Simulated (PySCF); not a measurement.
**Cl2CrO2 (SMILES [O]=[Cr](=[O])([Cl])[Cl]): properties at several levels of theory**

**Molecular properties.** Dipole moment: 0.68 D (HF/def2-TZVP, PySCF) [1]. Dipole moment: 0.77 D (PBE/def2-TZVP, PySCF) [1]. Highest occupied level: -13.02 eV (HF/def2-TZVP, PySCF) [1]. Highest occupied level: -8.33 eV (PBE/def2-TZVP, PySCF) [1]. Mean static polarisability: 62.0 bohr³ (HF/def2-TZVP, PySCF) [1]. Mean static polarisability: 65.6 bohr³ (PBE/def2-TZVP, PySCF) [1]. Orbital gap: 11.70 eV (HF/def2-TZVP, PySCF) [1]. Orbital gap: 2.51 eV (PBE/def2-TZVP, PySCF) [1].

[1] gas phase, geometry PBE-D3(BJ)/def2-SVP.

Read each number with its level of theory.
